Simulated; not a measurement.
**AlB2-type AcZn2**

Level of theory: DFT, PBE, scalar-relativistic, no spin polarisation; plane waves to 600 eV with PAW datasets, Γ-centred 10×10×8 mesh, 0.05 eV Gaussian smearing; PAW files: the program's generated set soft_2.

```cif
data_structure
_symmetry_space_group_name_H-M 'P 1'
_symmetry_Int_Tables_number 1
_cell_length_a 4.7137
_cell_length_b 4.7137
_cell_length_c 3.9472
_cell_angle_alpha 90.000
_cell_angle_beta 90.000
_cell_angle_gamma 120.000
_cell_volume 75.95
loop_
_atom_site_label
_atom_site_type_symbol
_atom_site_fract_x
_atom_site_fract_y
_atom_site_fract_z
_atom_site_occupancy
Ac1 Ac 0.00000 0.00000 0.00000 1
Zn1 Zn 0.33333 0.66667 0.50000 1
Zn2 Zn 0.66667 0.33333 0.50000 1
```

The structure was built from a prototype; whether the compound forms in it isn't claimed.

The cell above was scaled in volume, and shape and atoms were relaxed at each volume within its symmetry. Energies are counted from the cell above.

```
V (Å³/atom)  ΔE (meV/atom)  P (GPa)
      23.93           12.4      3.0
      24.31            6.3      2.1
      24.81              ?        ?
      25.32            0.0      0.0
      25.82            1.5     -0.9
      26.33            5.6     -1.6
      27.09           15.6     -2.6
      27.85           29.8     -3.5
```

Problem. Fill in the withheld row.

Solution. ΔE (meV/atom): 1.5, P (GPa): 1.0.

Problem. What do the points give for the equilibrium volume, the bulk modulus and its pressure derivative (third-order Birch–Murnaghan)?

Solution. V0 = 25.30 Å³/atom, B0 = 46 GPa, B0′ isn't fixed: the energies give 5.9, and a fit of the pressures differs by over 0.35.

B0·V0 = 46.3 GPa × 25.30 Å³ = 7.32 eV/atom sets the scale: near the minimum ΔE ≈ ½ B0 V0 x², with x = V/V0 − 1, and a pressure of 0.5 GPa squeezes the volume by about 1 %. At the ends of the curve: x = −5.4 % predicts 10.9 meV/atom and the run gives 12.4; x = +10.1 % predicts 37.0 meV/atom and the run gives 29.8. The curve is steeper than the parabola on the compressed side and flatter on the expanded side: the bulk modulus rises with pressure.

Spin–orbit coupling, which matters for such heavy elements, is left out. The run is a metal.

Wall times with 3 atoms in the input, where recorded: PBE fixed-volume relaxation (7 runs), 60 to 88 s each; PBE single point, 97 s. They ran on 2 threads (processor not recorded). Launch command: `dft run input.yaml --threads 2 --pin off --max-ram 2662MiB --backend cpu --events-out ev --progress --plain --runs-dir out`. This isn't a like-for-like benchmark. The program was a development build.
